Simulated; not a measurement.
NbSi2, in the lowest among the structures calculated here: P6₂22 (No. 180), hP9; a = b = 4.810 Å, c = 6.618 Å, α = β = 90.00°, γ = 120.00°; Nb 3c (0.500, 0.000, 0.000); Si 6i (0.159, 0.319, 0.000). These are PBE (plane waves to 420 eV, PAW, scalar-relativistic) values and carry that method's errors. Element references, the lowest calculated here: Nb (Im-3m), Si (Fd-3m).

Task: Estimate the formation energy of this P6₂22 form of NbSi2 from the elements that PBE returns for this input.

Result: -0.56 eV/atom.

Static energies, no anion corrections, no zero-point energy. Values are rounded to 0.01 eV/atom. The compounds carry no spin polarisation.
